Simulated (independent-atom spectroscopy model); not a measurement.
Electron backscattering and penetration of Ga₂Ni₂₁B₆

Material: Ga₂Ni₂₁B₆, density 8.326 g/cm³ (from a DFT-relaxed cell). Monte Carlo simulation with 6000 electron tracks, free-atom Dirac elastic cross sections and the Joy-Luo stopping power; no straggling, secondaries or channelling.

Beam tilt 45° from the normal.

```tsv
beam (keV)	backscatter coefficient	mean exit energy / beam energy	depth holding 99 % of tracks (nm)	median deposition depth (nm)	radius holding 90 % of exits (nm)
3	0.39	0.71	47	13	28
25	0.41	0.73	1400	420	900
30	0.39	0.72	1900	570	1300
```

Run: 1.1 s of CPU time on 1 thread of Intel(R) Xeon(R) Processor @ 2.60GHz (shared host), peak memory 0.87 GiB.
